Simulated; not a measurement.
According to r²SCAN+D4 (plane waves, PAW), Ti in the bcc (W type) structure (Im-3m) relaxes to a = 3.246 Å.

Electronic character: metallic (no gap).

An equation-of-state fit gives a bulk modulus of 112 GPa. The relaxed-ion elastic constants in GPa are C11 = 87.6, C12 = 125, C44 = 42.6.

The measured cell (COD 9012924; 298 K, pressure taken as ambient) has 17.68 Å³ per atom; the computed volume differs by -3.3 %, which includes thermal expansion and zero-point motion.

This is a known high-temperature phase of the composition, computed here at zero pressure and temperature. The cell was relaxed with r²SCAN+D4 under the symmetry of its start. At this level the phase is mechanically unstable. The run is not spin-polarised. The pairwise dispersion correction was not fitted to metals. As this level gives no gap, shear constants depend on the k-mesh and smearing (Fermi–Dirac, 0.1 eV here). On the denser mesh and wider smearing of the elastic run this cell carries a stress of 0.4 GPa.

Potentials: the later of the program's two PAW sets.
